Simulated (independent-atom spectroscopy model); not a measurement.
**Ba₂DyCoCu₂O₇: ion backscattering**

Material: Ba₂DyCoCu₂O₇, density 6.826 g/cm³ (from a DFT-relaxed cell). Simulated ion backscattering from a thin film (Rutherford cross sections with L'Ecuyer screening, mean atomic weights, no energy loss or resonances); ideal resolution, and atoms about as light as the ion give no peak.

Input settings:

```yaml
task: "rbs"
elements: ["Ba", "Dy", "Co", "Cu", "O"]
counts: [2, 1, 1, 2, 7]
density: 6.826   # g/cm^3
ion: "He"
ion_energy: 2.3   # MeV
scattering_angle: 170   # deg
```

Conditions: 2.3 MeV ⁴He ions, scattering angle 170°.

```csv
energy (keV),assignment,relative intensity,kinematic factor,cross section (b/sr)
834,O,6.4,0.3625,0.0560
1756,Co,11.6,0.7634,0.716
1791,Cu,26.8,0.7785,0.827
2049,Ba,100.0,0.8907,3.09
2086,Dy,69.3,0.9068,4.28
```

Problem. How do the shares of the listed intensity compare with the atomic fractions?

Solution. Ba: 46.7 % of the intensity, 15.4 % of the atoms; Dy: 32.4 % of the intensity, 7.7 % of the atoms; Cu: 12.5 % of the intensity, 15.4 % of the atoms; Co: 5.4 % of the intensity, 7.7 % of the atoms; O: 3.0 % of the intensity, 53.8 % of the atoms. The Rutherford cross section grows roughly as Z².
